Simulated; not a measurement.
An input:

Input:
```yaml
crystal:
  lattice:
    - [0.0, 2.4160400604, 2.4160400604]
    - [2.4160400604, 0.0, 2.4160400604]
    - [2.4160400604, 2.4160400604, 0.0]
  atoms:
    - { symbol: Na, position: [0.0, 0.0, 0.0] }
    - { symbol: H, position: [0.5, 0.5, 0.5] }
kpoints:
  mp_grid: { grid: [10, 10, 10] }
  band_path:
    path:
      - [[0.0, 0.0, 0.0], [0.5, 0.0, 0.5], [0.625, 0.25, 0.625]]  # Γ-X-U
      - [[0.375, 0.375, 0.75], [0.0, 0.0, 0.0], [0.5, 0.5, 0.5], [0.5, 0.25, 0.75], [0.5, 0.0, 0.5]]  # K-Γ-L-W-X
      - [VBM, CBM]
    npoints: 18
basis: { xc_grid: 2 }
hamiltonian:
  xc: pbe
  pseudopotentials: { kind: paw }
scf:
  n_extra_bands: 8
  convergence: { dr2_threshold: 0.0000000001 }
  occupations: { method: fixed }
checkpoint: { write: static.run }
output:
  forces: true
  stress: true
  eigenvalues: true
  cutoff_correction: 700 eV
  dos:
    e_range: [-15.0, 12.0]
    de: 0.05
    nscf_kmesh: { grid: [15, 15, 15] }
    projected: { site_lists: { cell: [H, Na] } }
```

Question: How many symmetry operations and irreducible k-points will the run report?

Answer: 48 operations, 47 of 1000 k-points.

Question: With a cutoff of 420 eV, how many plane waves at Γ?

Answer: 537.

It took around 2.8 core-seconds (rough) on shared server cores.

Space group Fm-3m (rock salt). The PBE relaxation kept the symmetry of its start.

Potentials: the later of the program's two PAW sets.

The program is a plane-wave DFT code.
